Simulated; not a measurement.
Computed properties of LaNbO$_{4}$

LaNbO4:
```yaml
crystal:
  lattice:
    - [-2.68497, 2.68497, 5.74922]
    - [2.68497, -2.68497, 5.74922]
    - [2.68497, 2.68497, -5.74922]
  atoms:
    - { symbol: La, position: [0.00000, 0.00000, 0.00000] }
    - { symbol: La, position: [0.75000, 0.25000, 0.50000] }
    - { symbol: Nb, position: [0.50000, 0.50000, 0.00000] }
    - { symbol: Nb, position: [0.25000, 0.75000, 0.50000] }
    - { symbol: O, position: [0.65604, 0.57702, 0.40723] }
    - { symbol: O, position: [0.32702, 0.41978, 0.42097] }
    - { symbol: O, position: [0.16978, 0.24881, 0.59277] }
    - { symbol: O, position: [0.99881, 0.90604, 0.57903] }
    - { symbol: O, position: [0.09396, 0.67298, 0.09277] }
    - { symbol: O, position: [0.42298, 0.83022, 0.07903] }
    - { symbol: O, position: [0.58022, 0.00119, 0.90723] }
    - { symbol: O, position: [0.75119, 0.34396, 0.92097] }
```

Space group I4_1/a (No. 88); conventional cell a = 5.3699 Å, b = 5.3699 Å, c = 11.4984 Å, α = 90.00°, β = 90.00°, γ = 90.00°.

Method: PBEsol (plane waves, PAW). Structure relaxed to zero pressure with the same functional. Other levels are named where they apply.

**Cell and energy**

```yaml
volume_per_atom: 13.82 Å³
density: 5.93 g/cm³
Formation energy from the elements (no fitted shifts): -3.16 eV/atom
```

**Electronic structure**

```yaml
band_gap: 4.14 eV (indirect)
valence_band_maximum: on the M–S line, 94 % of the way from M
conduction_band_minimum: off the standard path, at k = (-0.062, 0.057, 0.458) in fractions of the reciprocal vectors
smallest_direct_gap_on_the_standard_path: 4.25 eV
Hole effective mass with spin–orbit coupling: 1.4, 2.3, 4.2 mₑ (principal values)
HSE06 gap on the PBEsol cell: 5.74 eV
Gap with spin–orbit coupling: 4.14 eV
```

**Mechanics**

```yaml
Bulk modulus (Birch–Murnaghan fit): 115 GPa
Pressure derivative B′: 3.3
Elastic constants (relaxed ions, GPa): C11 = 189, C12 = 126, C13 = 71.0, C33 = 161, C44 = 33.1, C66 = 22.3, C16 = 47.5
mechanical_stability: unstable (C has a negative eigenvalue)
```

**Dielectric response**

```yaml
Electronic dielectric constant ε∞ (DFPT): 4.84 (xx = yy), 4.62 (zz)
Static dielectric constant ε0 (ions relaxed, cell fixed): 20.0 (xx = yy), 14.6 (zz)
Born charges (a third of the trace): La +4.66, Nb +5.13, O -2.45 e
```

**Phonons**

```yaml
Highest zone-centre frequency (without LO–TO term): 792 cm^-1
zone_centre_stability: no imaginary mode at Γ
```

The workflow started from a Materials Project entry (that database holds measured and hypothetical structures alike); the Crystallography Open Database files this formula in space group No. 88, but the cells were not matched. Its standing as an ambient phase is unchecked. Symmetry was held in the PBEsol relaxation. The run is not spin-polarised. The references are the lowest solids computed at this level, not always the standard phases (solids in place of the gases). Spin–orbit coupling is left out wherever it is not named.

Potentials: the later of the program's two PAW sets.
